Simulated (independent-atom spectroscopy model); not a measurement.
Calculated for a thin film: kinematic factor at the mean atomic weight, Rutherford cross section in the laboratory frame with L'Ecuyer screening, area = atoms × cross section. Energy loss, isotope splitting and nuclear resonances are left out, resolution is ideal, and atoms about as light as the ion give no peak. Conditions: 2 MeV ⁴He ions, scattering angle 120°.

Q: Which composition gives this spectrum?

```
energy (keV)  relative intensity
        1683                43.8
        1848               100.0
```

In this model the signal per atom, relative to the largest, is 0.243 for the peak at 1683, 1.00 for the peak at 1848.

A. EuGa₄
B. Eu₃Ga₈
C. Eu₃Ga₂
D. Eu₅Ga₉

A: D. Assignments: 1683 Ga, 1848 Eu. Intensity over signal per atom gives Ga 43.8/0.243 ≈ 180, Eu 100.0/1.00 ≈ 100, in the ratio 9 : 5.
